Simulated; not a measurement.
The following input was run with the unnamed code.

```yaml
crystal:
  lattice:
    - [4.2010424813, 0.0, 0.0]
    - [-2.1005212407, 3.6382095111, 0.0]
    - [0.0, 0.0, 12.4626521062]
  atoms:
    - { symbol: Sr, position: [0.6666666667, 0.3333333333, 0.0] }
    - { symbol: Sr, position: [0.0, 0.0, 0.283155224] }
    - { symbol: Sr, position: [0.0, 0.0, 0.716844776] }
    - { symbol: Mg, position: [0.6666666667, 0.3333333333, 0.5] }
basis:
  ecutwfc: 420
kpoints:
  mp_grid: { grid: [6, 6, 2] }
  band_path:
    path:
      - [[0.0, 0.0, 0.0], [0.5, 0.0, 0.0], [0.33333333, 0.33333333, 0.0], [0.0, 0.0, 0.0], [0.0, 0.0, 0.5], [0.5, 0.0, 0.5], [0.33333333, 0.33333333, 0.5], [0.0, 0.0, 0.5]]
      - [[0.5, 0.0, 0.5], [0.5, 0.0, 0.0]]
      - [[0.33333333, 0.33333333, 0.5], [0.33333333, 0.33333333, 0.0]]
    npoints: 4
hamiltonian:
  xc: hse06
scf:
  occupations: { method: gaussian, width: 0.1 }
output:
  forces: true
  stress: true
  eigenvalues: true
  populations: true
  dos: { projected: true, de: 0.02 }
  bader: false
  write_density: true
  write_potential: true
  elf: true
  volumetric_format: npy
```

Command:
```bash
dft run input.yaml --threads 2 --pin off --max-ram 5120MiB --backend cpu --events-out ev --progress --plain --runs-dir out
```

Computed with DFT HSE06, scalar-relativistic, plane waves, PAW in the unnamed code.

Part of what the program printed, abridged:

```
Warning: output.stress: scf.convergence.dr2_threshold = 1e-7 eV (the SCF's general default) is looser than the 4e-10 eV advised for a printed stress (1e-10 eV for each atom of the cell: 4). ...
Warning: output.stress: scf.exx.energy_threshold = 1e-6 eV is looser than the 4e-8 eV advised for a stress under a hybrid functional (1e-8 eV for each atom of the cell: 4). ...
Pseudopotentials: kind: paw
Pseudopotential: Sr, paw, valence charge 10, recommended cutoff 420 eV (normal)
Pseudopotential: Mg, paw, valence charge 10, recommended cutoff 420 eV (normal)
Functional definition: HSE06
Crystal: 4 atoms, lattice volume = 190.483 Å³
Basis set: ecut = 420 eV, 3647 PW (Γ), exchange–correlation on 60×60×180 points (8 copies of the dense FFT grid, shifted against one another)
Bands: 24, of which v1, the nominal top of the filled ones, is band 20 counted from 1 (19 counted from 0)
Symmetry: 12 space group operations
Space group: P-6m2 (ITA 187), of the structure as read, at distance tolerance 5.8e-5 Å
k-points: 14 of 72 (time reversal used)
Initial density: superposition of atomic densities (neutral atoms: chi_scale 0, normalization atom), corrected by the library's trained network
Initial wavefunctions: pseudopotential atomic-orbital guess
Functional: x = pbe(κ = 0.804, μ = 0.21951497), c = pbe(β = 0.06672455), warm-up for x = pbe(κ = 0.804, μ = 0.21951497) + 0.25 (exact − pbe) at short range (hse, ω = 0.20786987 Å⁻¹), c = pbe(β = 0.06672455); HSE06 as pw.x's `hse` composes it (authors' and Libxc's form: `xc: wpbeh`)
SCF iter   1: F=—  HF=-12556.225266 eV  |F-HF|=—  |Δ(HF+E_count)|=         —  Δρ=1.87e-3  dr2=5.30e-2  ethr=1.77e-3  ⟨swp⟩=16.6  Hψ=1851  notcnv=3
SCF iter   2: F=—  HF=-12556.224568 eV  |F-HF|=—  |Δ(HF+E_count)|=   6.98e-4  Δρ=1.26e-3  dr2=2.22e-2  ethr=1.32e-4  ⟨swp⟩=3.2  Hψ=683  notcnv=0  defer=5
SCF iter   3: F=—  HF=-12556.223289 eV  |F-HF|=—  |Δ(HF+E_count)|=   1.28e-3  Δρ=4.02e-4  dr2=1.43e-3  ethr=2.85e-6  ⟨swp⟩=4.9  Hψ=1477  notcnv=0  defer=3
SCF iter   4: F=—  HF=-12556.223208 eV  |F-HF|=—  |Δ(HF+E_count)|=   8.11e-5  Δρ=2.50e-4  dr2=5.55e-4  ethr=1.48e-6  ⟨swp⟩=4.2  Hψ=728  notcnv=0  defer=1
SCF iter   5: F=—  HF=-12556.223169 eV  |F-HF|=—  |Δ(HF+E_count)|=   3.86e-5  Δρ=1.21e-4  dr2=1.87e-4  ethr=5.76e-7  ⟨swp⟩=2.3  Hψ=640  notcnv=0  defer=1
SCF iter   6: F=—  HF=-12556.223156 eV  |F-HF|=—  |Δ(HF+E_count)|=   1.28e-5  Δρ=3.19e-5  dr2=1.18e-5  ethr=1.94e-7  ⟨swp⟩=3.6  Hψ=693  notcnv=0  defer=1
SCF iter   7: F=—  HF=-12556.223156 eV  |F-HF|=—  |Δ(HF+E_count)|=   2.82e-7  Δρ=5.86e-6  dr2=1.77e-7  ethr=1.23e-8  ⟨swp⟩=4.8  Hψ=899  notcnv=0  defer=1
SCF iter   8: F=—  HF=-12556.223156 eV  |F-HF|=—  |Δ(HF+E_count)|=  8.86e-10  Δρ=1.74e-6  dr2=1.52e-8  ethr=1.84e-10  ⟨swp⟩=5.4  Hψ=962  notcnv=0  defer=1
SCF iter   9: F=—  HF=-12556.223156 eV  |F-HF|=—  |Δ(HF+E_count)|=  6.60e-10  Δρ=9.36e-7  dr2=1.73e-9  ethr=1.58e-11  ⟨swp⟩=4.9  Hψ=826  notcnv=0  defer=1
SCF iter  10: F=-12556.223156 eV  HF=-12556.223156 eV  |F-HF|=3.27e-10  |Δ(HF+E_count)|=  3.18e-10  Δρ=3.40e-7  dr2=4.04e-10  ethr=1.80e-12  ⟨swp⟩=4.6  Hψ=985  notcnv=0
SCF 1 converged in 10 iterations: F = -12556.223156 eV  dr2 = 4.04e-10
Initial density: handed on by an earlier stage of this run
Initial wavefunctions: those handed on with the density
Functional: x = pbe(κ = 0.804, μ = 0.21951497) + 0.25 (exact − pbe) at short range (hse, ω = 0.20786987 Å⁻¹), c = pbe(β = 0.06672455); HSE06 as pw.x's `hse` composes it (authors' and Libxc's form: `xc: wpbeh`)
Exchange kernel: α = 0.2500, screened, ω = 0.2079 Å⁻¹, Wigner–Seitz truncation, v(0) = 1046.8313 eV·Å³, q-mesh 6×6×2, nearest image of the exchange supercell L = 24.93 Å, pair-density grid 20×20×54, without the augmentation charges, whose exchange is taken in its separable form by FFT convolution over the k-point mesh (sized by the pseudopotential files, 25×25×90 at the most), smooth part of the exact exchange by density-matrix convolution
Frozen-core exchange: fock
   ...
SCF iter   8: F=—  HF=-12564.079218 eV  |F-HF|=—  |Δ(HF+E_count)|=   1.00e-5  Δρ=1.86e-5  dr2=1.38e-5  ethr=3.13e-9  ⟨swp⟩=5.1  Hψ=954  notcnv=0
SCF iter   9: F=—  HF=-12564.079265 eV  |F-HF|=—  |Δ(HF+E_count)|=   4.69e-5  Δρ=3.07e-5  dr2=5.67e-6  ethr=3.13e-9  ⟨swp⟩=5.6  Hψ=918  notcnv=0
SCF iter  10: F=-12564.079264 eV  HF=-12564.079264 eV  |F-HF|=1.56e-7  |Δ(HF+E_count)|=   1.21e-6  Δρ=5.16e-6  dr2=1.49e-6  ethr=3.13e-9  ⟨swp⟩=3.6  Hψ=710  notcnv=0
SCF 2 stopped early in 10 iterations: F = -12564.079264 eV  dr2 = 1.49e-6
  Residual-converged pass: ⟨swp⟩=4.6  Hψ=1052  notcnv=0  max |occ|·‖R‖ = 6.6e-6 eV (tolerance 6.7e-6 eV) dr2=1.49e-6  dr2_onsite=2.85e-9  max |Δocc| = 8.3e-9
hybrid outer 1: dexx = +1.241e-2 eV, tail = 2.91e-5 eV
Exchange kernel: α = 0.2500, screened, ω = 0.2079 Å⁻¹, Wigner–Seitz truncation, v(0) = 1046.8313 eV·Å³, q-mesh 6×6×2, nearest image of the exchange supercell L = 24.93 Å, pair-density grid 20×20×54, without the augmentation charges, whose exchange is taken in its separable form by FFT convolution over the k-point mesh (sized by the pseudopotential files, 25×25×90 at the most), smooth part of the exact exchange by density-matrix convolution
Frozen-core exchange: fock
SCF iter   1: F=—  HF=-12564.079210 eV  |F-HF|=—  |Δ(HF+E_count)|=         —  Δρ=2.86e-5  dr2=1.18e-6  ethr=3.64e-7  ⟨swp⟩=5.4  Hψ=817  notcnv=0
SCF iter   2: F=—  HF=-12564.079209 eV  |F-HF|=—  |Δ(HF+E_count)|=   1.52e-7  Δρ=1.15e-5  dr2=4.30e-7  ethr=9.29e-10  ⟨swp⟩=4.4  Hψ=997  notcnv=0
SCF iter   3: F=—  HF=-12564.079210 eV  |F-HF|=—  |Δ(HF+E_count)|=   1.01e-6  Δρ=6.77e-6  dr2=1.90e-7  ethr=1.86e-10  ⟨swp⟩=4.9  Hψ=1042  notcnv=0  defer=2
SCF iter   4: F=—  HF=-12564.079211 eV  |F-HF|=—  |Δ(HF+E_count)|=   1.38e-7  Δρ=3.18e-6  dr2=6.23e-8  ethr=1.63e-10  ⟨swp⟩=4.3  Hψ=761  notcnv=0  defer=4
SCF iter   5: F=—  HF=-12564.079211 eV  |F-HF|=—  |Δ(HF+E_count)|=   2.05e-8  Δρ=9.32e-7  dr2=1.18e-8  ethr=6.05e-11  ⟨swp⟩=4.5  Hψ=900  notcnv=0  defer=2
SCF iter   6: F=—  HF=-12564.079211 eV  |F-HF|=—  |Δ(HF+E_count)|=  4.73e-10  Δρ=4.90e-7  dr2=8.21e-9  ethr=1.09e-11  ⟨swp⟩=4.3  Hψ=791  notcnv=0  defer=2
SCF iter   7: F=-12564.079211 eV  HF=-12564.079211 eV  |F-HF|=9.46e-11  |Δ(HF+E_count)|=  1.02e-10  Δρ=1.67e-7  dr2=2.32e-10  ethr=8.39e-12  ⟨swp⟩=3.8  Hψ=717  notcnv=0  defer=4
SCF 3 converged in 7 iterations: F = -12564.079211 eV  dr2 = 2.32e-10
  Residual-converged pass: ⟨swp⟩=4.4  Hψ=978  notcnv=0  max |occ|·‖R‖ = 2.7e-7 eV (tolerance 2.7e-7 eV) dr2=2.42e-10  dr2_onsite=4.29e-12  max |Δocc| = 5.8e-12
hybrid outer 2: dexx = +2.145e-6 eV, tail = 2.12e-8 eV, Δε = 1.99e-3 eV (about 7.43e-5 eV left of the loop's levels), ΔF = 2.59e-3 eV/Å (tail 5.91e-4)
hybrid SCF converged: 2 outer / 17 inner (+10 warm-up), last move |dexx| = 2.15e-6 eV, tail = 2.12e-8 eV
Stability not checked: this state was not tested for a lower state beside it, because the functional holds exact exchange (a hybrid, or Hartree-Fock), whose exchange loop this test does not read (fock_operator; see scf.lower_state_search)
Free energy (F): -12564.079211 eV
Frozen-core exchange: fock
Harris-Foulkes:  -12564.079211 eV  (|F-HF|=9.46e-11)
Internal energy: -12564.057255 eV  (E = F + TS)
E sigma→0 (E₀):  -12564.068233 eV
Entropy (-TS):   -0.021956 eV (-5.489 meV/atom)
Fermi energy:    5.066078 eV
--- Per-component energies (eV) ---
  E_band       = -855.349535
  E_kinetic    = 798.979317
  E_local      = -4202.265428  (includes V_loc(G=0)·N_el)
  E_nonlocal   = 702.696870
  E_hartree    = 1295.374280
  E_xc         = -433.519518
  E_vxc        = -410.380703  (∫ρ·V_xc dr)
  E_exx        = -118.257995  (= α·E_x^exact, valence–valence)
  E_paw        = -8374.152818  (= ΣΔE_a)
  E_vpaw       = -98.612640  (= ΣTr[D̂ρ^β])
  E_aug_tail   = -0.000007  (compensation charges beyond the density's cutoff)
  E_ewald      = -2231.761029
  E_core_change = -1.150927  (= ΣΔE_core)
  E_smearing   = -0.021956  (= −TS)
--- Forces (eV/Å), atoms counted from 1 ---
  atom   1  Sr     0.00000000     0.00000000     0.00000000
  atom   2  Sr     0.00000000     0.00000000     0.03954971
  atom   3  Sr     0.00000000     0.00000000    -0.03954971
  atom   4  Mg     0.00000000     0.00000000     0.00000000
--- Stress (GPa, compression-positive) ---
        0.636832       0.000000       0.000000
        0.000000       0.636832       0.000000
        0.000000       0.000000       0.008974
  P = ⅓ Tr σ = 0.4275 GPa (4.275 kbar)
--- Band table (eV; the first three rows and the last of 14) ---
  k-point 0: bands = ["-76.7739", "-41.6473", "-41.6473", "-41.6413", "-34.5361", "-34.3190", "-34.3189", "-15.2823", "-15.1545", "-15.1545", "-15.0666", "-15.0310", "-14.9418", "-14.9418", "-14.9418", "-14.9418", "-0.0301", "1.5045", "1.7801", "4.2369", "5.1833", "7.2149", "7.4759", "7.8698"]
  k-point 1: bands = ["-76.7739", "-41.6473", "-41.6473", "-41.6413", "-34.5361", "-34.3191", "-34.3188", "-15.2833", "-15.1545", "-15.1545", "-15.0574", "-15.0392", "-14.9421", "-14.9421", "-14.9414", "-14.9414", "0.0659", "0.9277", "2.9126", "3.1804", "6.1180", "6.2846", "7.9025", "7.9136"]
  k-point 2: bands = ["-76.7739", "-41.6476", "-41.6474", "-41.6413", "-34.5329", "-34.3159", "-34.3158", "-15.2711", "-15.2063", "-15.1658", "-15.0549", "-15.0301", "-14.9916", "-14.9885", "-14.9530", "-14.9528", "0.3743", "1.9037", "2.2290", "4.6645", "5.1877", "6.9968", "7.1938", "7.3639"]
  k-point 13: bands = ["-76.7738", "-41.6480", "-41.6480", "-41.6413", "-34.5220", "-34.3049", "-34.3048", "-15.2926", "-15.2877", "-15.2341", "-15.0783", "-15.0743", "-15.0709", "-15.0683", "-15.0280", "-15.0160", "3.3720", "4.6028", "4.7350", "4.9187", "4.9873", "5.1581", "5.4232", "5.8570"]
--- Löwdin populations: 4 sites ---
  site symbol q [e]
     0     Sr      9.5243
     1     Sr      9.4986
     2     Sr      9.4986
     3     Mg      9.6768
  spilling = 0.045045 (of n_electrons = 40.000000)
```

Self-consistency was reached.

It took 6.7 min on 2 threads of Arm Neoverse V2, on a shared host, peak memory 2.8 GiB.